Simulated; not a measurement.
Question: Each is relaxed and computed with an electronic-structure code at the r²SCAN level (PAW). Which is the only one with a gap?
A) TiSi, CsCl type
B) TiO2, Pbcn (Ti on 4c, O on 8d)
C) TiGeSb, P4/nmm (Ti on 2c, Ge on 2a, Sb on 2c)
D) Mo2C, Pbcn (Mo on 8d, C on 4c)

Answer: B, TiO2, Pbcn (Ti on 4c, O on 8d). TiO2: gap 3.05 eV (indirect); Mo2C: metal; TiSi: metal; TiGeSb: metal. Constructed cells (a structure type filled with these elements, in neither database checked): TiSi, CsCl type. Not the usual ambient phase: TiO2, Pbcn (Ti on 4c, O on 8d). Standing as an ambient phase not checked: Mo2C, Pbcn (Mo on 8d, C on 4c); TiGeSb, P4/nmm (Ti on 2c, Ge on 2a, Sb on 2c). Unstable at this level: TiSi, CsCl type. All cells were relaxed under the symmetry of their starts (and spin orders); stability against distortions was not tested throughout. Rows with no word on spin ran without spin polarisation. Scalar-relativistic: spin–orbit coupling is off unless named, which matters more the heavier the elements.

Potentials: the later of the program's two PAW sets.
